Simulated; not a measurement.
## Calculated ⁸⁷Sr NMR of the central transition for SrLi₂SnS₄

Cell: a diffraction structure from the COD, its atoms then relaxed with PBE in this cell.

Space group I-42m (No. 121); a = 6.6590, c = 7.9180 Å.

| site | Wyckoff | site symmetry | x | y | z |
| --- | --- | --- | --- | --- | --- |
| Li | 4d | -4.. | 0.5000 | 0.0000 | 0.2500 |
| Sr | 2b | -42m | 0.0000 | 0.0000 | 0.5000 |
| Sn | 2a | -42m | 0.0000 | 0.0000 | 0.0000 |
| S | 8i | ..m | 0.2094 | 0.2094 | 0.8255 |

One atom of each set is listed; the run and its k-mesh use a cell of 8 atoms with edges of 6.15, 6.15, 6.15 Å.

All values are calculated (DFT, r2SCAN, plane waves and PAW, scalar-relativistic, 500 eV cutoff, Γ-centred 6×6×6 k-points, Fermi–Dirac smearing 0.02 eV), not measured.

⁸⁷Sr has I = 9/2 and Q = 305.0 mb (Pyykkö 2018); at 11.7 T its Larmor frequency is ν₀ = 21.7 MHz. Only the quadrupole interaction is simulated: positions count from each site's isotropic chemical shift, and J coupling is left out, as are shift anisotropy and dipolar coupling, which fast spinning averages.

(1) Simulate the second-order pattern (fast magic-angle spinning, Gaussian broadening 0.008 kHz) of site Sr (8 S at 3.07–3.25 Å).

## Answers

(1) The calculation gives C_Q = 1.55 MHz and η = 0.00, so ν_Q = 0.065 MHz and the centre of gravity lies at -7.12 ppm (-0.154 kHz).

(offset (kHz), height): (-0.3988, 0), (-0.3831, 4), (-0.3674, 6), (-0.3516, 6), (-0.3359, 7), (-0.3201, 7), (-0.3044, 7), (-0.2887, 7), (-0.2729, 8), (-0.2572, 8), (-0.2415, 84), (-0.2257, 74), (-0.2100, 54), (-0.1943, 48), (-0.1785, 45), (-0.1628, 44), (-0.1470, 44), (-0.1313, 46), (-0.1156, 48), (-0.0998, 54), (-0.0841, 65), (-0.0684, 100), (-0.0526, 90), (-0.0369, 0)

An axis of threefold or higher order runs through Sr, so V_zz lies along it and η is zero.

The largest force is 0.3 eV/Å, so the atoms aren't at the calculated equilibrium and relaxing them would move these values. Without spin–orbit coupling (the program notes it for Sr) the gradients can shift by some per cent, and by up to a factor of two, as the program warns.

Timing: the run behind this (8 atoms in its input) took 53 s (wall time) on one thread of Arm Neoverse V1, with a peak memory of 0.82 GiB. Command: `dft run input.yaml --threads 1 --pin off --max-ram 3072MiB --backend cpu --events-out ev --progress --plain --runs-dir out`. The host was shared, and the program was a development build.
